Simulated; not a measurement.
zincblende-structured PaTe

Level of theory: DFT, PBEsol, scalar-relativistic, collinear spin; plane waves to 420 eV with PAW datasets, Γ-centred 8×8×8 mesh, 0.05 eV Gaussian smearing; PAW files: the program's generated set soft_2.

```yaml
crystal:
  lattice:
    - [0.00000, 3.43348, 3.43348]
    - [3.43348, 0.00000, 3.43348]
    - [3.43348, 3.43348, 0.00000]
  atoms:
    - { symbol: Pa, position: [0.00000, 0.00000, 0.00000] }
    - { symbol: Te, position: [0.25000, 0.25000, 0.25000] }
```

This is a trial structure: such lanthanide and actinide compounds mostly take the rock-salt structure.

Magnetic state: ferromagnetic, site spin moments Pa 1.40 μB.

The run above is the reference. The same cell was run again with other input settings; several of them aren't fit for production, so the rows show the settings' effect and aren't properties of the material.

| keys changed | outcome | ΔE (meV/atom) | P (GPa) | gap on the mesh (eV) | cell moment (μB) | largest force component (eV/Å) | SCF iterations | rough core-seconds | new warnings |
| --- | --- | --- | --- | --- | --- | --- | --- | --- | --- |
| none (reference) | converged | 0.0 | 0.0 | metal | 2.13 | 0.000 | – | – | – |
| scf.algorithm: "density_mixing"; basis.ecutwfc: 420 → "250 eV" | converged | 640.5 | -0.3 | metal | 2.13 | 0.000 | 12 | 8 | cutoff below recommended |
| scf.convergence.dr2_threshold: 1e-05 | converged | 0.0 | 0.0 | metal | 2.13 | 0.000 | 11 | 19 | force scf threshold loose; stress scf threshold loose |
| scf.initial_density.chi_scale: 0.3 | converged | 0.0 | 0.0 | metal | 2.13 | 0.000 | 13 | 23 | – |

ΔE is the energy with the smearing extrapolated to zero. It is left out where the change alters the Hamiltonian or the spin treatment. The varied runs start from atomic densities (corrected by the program's trained start where that serves), with the default search for lower states unless a row changes it, while the reference went on from a saved state, so a magnet may end in another state whatever the setting.

Task: What happens with these changes: basis.xc_grid: 4; scf.occupations.width: 0.05 → null; scf.occupations.method: "gaussian" → "tetrahedron"?

Result: outcome converged, ΔE (meV/atom) 4.9, P (GPa) 0.9, gap on the mesh (eV) metal, cell moment (μB) 2.97, largest force component (eV/Å) 0.000, SCF iterations 21, rough core-seconds 27, new warnings band table not solved further; tetrahedron derivatives may miss energy slope.

Of the reference: These numbers lack spin–orbit coupling. The run wasn't fully tested for a lower electronic state. Site moments are of spin, integrated over atomic spheres. Only parallel moments were tried, so the real magnetic order may be another.

Hardware used for the timed runs behind this: 4 threads of Arm Neoverse V2. The hosts were shared, and the program was a development build.
